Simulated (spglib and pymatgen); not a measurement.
# Sr(ZnAs)2 in P-3m1

Space group P-3m1 (No. 164); a = b = 4.216 Å, c = 7.271 Å, α = β = 90.00°, γ = 120.00°

```csv
atom,site,symmetry,x,y,z
Sr,1a,-3m.,0.0000,0.0000,0.0000
Zn,2d,3m.,0.6667,0.3333,0.3713
As,2d,3m.,0.3333,0.6667,0.2721
```

**Question.** Do the factor-group analysis of the Γ-point phonons.

**Answer.** Point group -3m, 5 atoms in the primitive cell, 15 modes. Γ = 2A1g + 2Eg + 3A2u + 3Eu. Acoustic: A2u + Eu. IR active: 2A2u + 2Eu. Raman active: 2A1g + 2Eg. Silent: none. (Labels as in phonopy's character tables, standard setting.)

Coordinates from mp-7770 of the Materials Project (computed, not measured). By spglib and pymatgen, symprec 0.01 Å.
